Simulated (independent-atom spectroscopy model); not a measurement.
Model calculation of the refractive index n = 1 − δ + i β from Henke atomic scattering factors, independent atoms; the tables cover 30 eV to 30 keV.

The intended calculation: Lu₃Mg₂VS₈, density 4.62 g/cm³, photon energy 676.8 eV.

Problem. The run returned δ = 1.333e-04 and β = 4.855e-05. What was wrong with the input?

Solution. The density was typed ten times too small, and δ and β scale with it. The sound input gives δ = 1.333e-03 and β = 4.855e-04. The typed input was:

```yaml
formula: Lu3Mg2VS8
density: 0.462   # g/cm3
photon_energy: 676.8   # eV
```
